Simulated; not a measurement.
Values for one crystal, relaxed and computed with r²SCAN in a plane-wave PAW code; other levels are named.

```yaml
volume_per_atom: 25.54 Å³
band_gap: 1.17 eV (indirect)
Formation energy from the elements (no fitted shifts): -0.49 eV/atom
valence_band_maximum: on the Γ–Z line, 92 % of the way from Γ (k = 0.000, 0.000, 0.461)
smallest_direct_gap_on_the_standard_path: 1.52 eV
conduction_band_minimum: on the Y–Γ line, 33 % of the way from Y (k = 0.000, 0.336, 0.000) (2 equivalent valleys)
```

### Question
Which of these materials gives this?
A. SnS, Pnma (Sn on 4c, S on 4c)
B. FeS2, Pnnm (Fe on 2a, S on 4g)
C. AlSb, zinc blende
D. Sb2Te3, R-3m (Sb on 6c, Te on 3a, Te on 6c)

### Answer
A, SnS, Pnma (Sn on 4c, S on 4c)

The cell was relaxed with r²SCAN under the symmetry of its start. A crystal of weakly bound layers computed without a dispersion correction: the cell and the soft elastic constants depend strongly on that. The references are the lowest solids computed at this level, not always the standard phases. Spin–orbit coupling is left out wherever it is not named.

Potentials: the later of the program's two PAW sets.
